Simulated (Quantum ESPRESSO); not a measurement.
# Quadrupole interaction in Li2GeF6

```xyz
18
Lattice="4.5379 0.0000 0.0000 0.0000 4.5379 0.0000 0.0000 0.0000 8.7233" Properties=species:S:1:pos:R:3 pbc="T T T"
Li     0.0000     0.0000     2.9478
Li     0.0000     0.0000     5.7755
Li     2.2690     2.2690     7.3094
Li     2.2690     2.2690     1.4139
Ge     0.0000     0.0000     0.0000
Ge     2.2690     2.2690     4.3616
F      0.9876     3.5503     4.3616
F      3.5503     0.9876     4.3616
F      3.2566     3.2566     0.0000
F      1.2813     1.2813     0.0000
F      3.1390     3.1390     5.6875
F      1.3989     1.3989     3.0358
F      3.6679     0.8701     1.3259
F      0.8701     3.6679     7.3974
F      1.3989     1.3989     5.6875
F      3.1390     3.1390     3.0358
F      0.8701     3.6679     1.3259
F      3.6679     0.8701     7.3974
```
Geometry: a computed entry of the Materials Project; it was not checked against measured cells. It is Li2GeF6 in P4₂/mnm; whether this form has been observed was not checked. Stability against distortions was not tested. Forces on the atoms reach 0.22 eV/Å at this level.

Computed: field gradients by the PAW reconstruction of the field gradient on a scalar-relativistic PBE ground state (a modified build of Quantum ESPRESSO, JTH datasets), 22.5 Ha, k-mesh 5×5×3 through Γ.

| site | site symmetry | Vzz (a.u.) | η_Q | ∣C_Q∣ (MHz) |
|---|---|---|---|---|
| Li (atoms 1, 2, 3, 4) | 2mm | under 0.02 | – | under 0.19 (⁷Li) |
| Ge (atoms 5, 6) | mmm | -0.143 | 0.29 | 6.57 (⁷³Ge) |
| F1 (atoms 7, 8, 9, 10) | m2m | 1.512 | 0.21 | – |
| F2 (atoms 11, 12, 13, 14, 15, 16, …) | m | 1.449 | 0.28 | – |

Quadrupole moments taken as inputs (sizes, barn, from the tables of PySCF and pymatgen): ⁷Li 0.0401, ⁷³Ge 0.196.

Principal values are ordered |Vxx| ≤ |Vyy| ≤ |Vzz|, η = (Vxx − Vyy)/Vzz, and C_Q = eQVzz/h is given by its size. Cores are frozen. Against all-electron runs on small test molecules, this scheme's |Vzz| missed by −6 to +4 % (−29 % in KF) on F. Ge had no test against all-electron runs.
